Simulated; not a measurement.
PbI₂ (CdI2 type)

```yaml
crystal:
  lattice:
    - [4.43966, 0.00000, 0.00000]
    - [-2.21983, 3.84486, 0.00000]
    - [0.00000, 0.00000, 6.74199]
  atoms:
    - { symbol: Pb, position: [0.00000, 0.00000, 0.00000] }
    - { symbol: I, position: [0.33333, 0.66667, 0.28024] }
    - { symbol: I, position: [0.66667, 0.33333, 0.71976] }
```

Two-dimensional scan of atom 3 (I, nearest neighbour Pb at 3.184 Å; its periodic images, 4.4 Å or more away, move with it): u runs along (1.000, 0.000, 0.000), v along (0.000, 0.000, 1.000) (Cartesian). Cell and other atoms are fixed.

All values below come from PBEsol-D3(BJ) (plane waves to 420 eV, PAW, scalar-relativistic). k mesh 7×7×4 (Γ-centred), Fermi-Dirac smearing 0.05 eV. Energies are smeared free energies. PbI2 was relaxed with its symmetry unable to fall. Spin-orbit coupling is left out, though I and Pb are heavy. The PAW data are the program's earlier set.

Changes of ΔE (meV/cell) from the point u = 0.000 Å, v = 0.000 Å when one coordinate moves alone (two changes are said to add if the coupling is within 5 % of the smaller one, nearly so within 20 %):

```csv
point,change
"u = 0.000 Å, v = -0.800 Å",932.4
"u = 0.000 Å, v = -0.400 Å",276.0
"u = -0.800 Å, v = 0.000 Å",686.5
"u = -0.400 Å, v = 0.000 Å",168.1
"u = 0.400 Å, v = 0.000 Å",168.1
"u = 0.800 Å, v = 0.000 Å",686.5
"u = 0.000 Å, v = 0.400 Å",335.9
"u = 0.000 Å, v = 0.800 Å",1358.3
```

Do the two effects add at u = -0.800 Å, v = 0.800 Å? Give the computed change.

The sum of the single changes is 686.5 + (1358.3) = 2044.8; the calculation gives 4937.1, so the coupling contributes 2892.3 (over 20 % of the smaller single change, not additive).

Do the two effects add at u = -0.400 Å, v = -0.800 Å? Give the computed change.

The sum of the single changes is 168.1 + (932.4) = 1100.5; the calculation gives 1046.4, so the coupling contributes -54.1 (over 20 % of the smaller single change, not additive).

Do the two effects add at u = -0.800 Å, v = 0.400 Å? Give the computed change.

The sum of the single changes is 686.5 + (335.9) = 1022.4; the calculation gives 1994.0, so the coupling contributes 971.6 (over 20 % of the smaller single change, not additive).

(A displaced cell: forces are minus the slopes of the energy, force constants its curvatures, and phonons follow from these.)
